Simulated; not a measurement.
# PaZn3 (AuCu3-type structure)

Method: PBEsol, scalar-relativistic; collinear spin; PAW, 420 eV, 8×8×8 k-mesh, Gaussian smearing of 0.05 eV; PAW files: the program's generated set soft_2.

```cif
data_structure
_symmetry_space_group_name_H-M 'P 1'
_symmetry_Int_Tables_number 1
_cell_length_a 4.2167
_cell_length_b 4.2167
_cell_length_c 4.2167
_cell_angle_alpha 90.000
_cell_angle_beta 90.000
_cell_angle_gamma 90.000
_cell_volume 74.98
loop_
_atom_site_label
_atom_site_type_symbol
_atom_site_fract_x
_atom_site_fract_y
_atom_site_fract_z
_atom_site_occupancy
Pa1 Pa 0.00000 0.00000 0.00000 1
Zn1 Zn 0.00000 0.50000 0.50000 1
Zn2 Zn 0.50000 0.50000 0.00000 1
Zn3 Zn 0.50000 0.00000 0.50000 1
```

The start was a prototype's sites filled with these elements, not a measured cell.

Magnetic state: ferromagnetic, site spin moments Pa 0.38 μB.

Q: Which orbitals carry the states at the Fermi level, and how many states are there?

A: Within 0.1 eV of it: Pa 5f 62 %, Pa 6d 31 % (shares among the projected shells; no valence p shell of Pa is among them). The density of states at the Fermi level is about 6.7 states/eV per cell, averaged over 0.3 eV.

Density of states (tetrahedra, averaged over 0.5 eV; states/eV per cell of 4 atoms; energy in eV from the Fermi level; projections on Löwdin-orthogonalised atomic orbitals, summed over sites):

```
    E  total  Zn 3d down  Zn 3d up  Pa 5f up  Pa 5f down  Pa 6d up
-6.60   36.0        17.9      17.5       0.0         0.0       0.1
-6.10    2.0         0.9       0.7       0.0         0.0       0.0
-5.60    1.2         0.1       0.1       0.0         0.0       0.2
-5.10    1.1         0.0       0.0       0.0         0.0       0.2
-4.60    0.7         0.0       0.0       0.0         0.0       0.1
-4.10    0.9         0.0       0.0       0.0         0.0       0.1
-3.60    1.2         0.0       0.0       0.0         0.0       0.2
-3.10    1.6         0.1       0.1       0.0         0.0       0.3
-2.60    1.9         0.1       0.1       0.1         0.1       0.3
-2.10    1.5         0.0       0.0       0.1         0.1       0.3
-1.60    1.7         0.0       0.0       0.1         0.1       0.4
-1.10    1.7         0.0       0.0       0.1         0.1       0.5
-0.60    3.7         0.0       0.0       0.4         0.3       1.1
-0.10    5.7         0.0       0.0       1.8         1.0       0.9
 0.40   11.2         0.0       0.0       5.8         4.0       0.3
 0.90   11.9         0.0       0.0       4.3         6.2       0.5
 1.40    3.0         0.0       0.0       0.5         1.3       0.4
 1.90    1.3         0.0       0.0       0.2         0.3       0.3
 2.40    1.0         0.0       0.0       0.1         0.1       0.2
 2.90    1.2         0.0       0.0       0.0         0.0       0.2
 3.40    2.2         0.0       0.0       0.1         0.1       0.3
 3.90    2.6         0.0       0.0       0.1         0.1       0.6
```

For elements this heavy, spin–orbit coupling would shift levels and gaps; it isn't included here. The run wasn't fully tested for a lower electronic state. Site moments are of spin, integrated over atomic spheres. No antiparallel order was tried.

The run behind this (4 atoms in its input, 3 SCF iterations) took 28 s (wall time) on 4 threads (processor not recorded). The program was a development build.
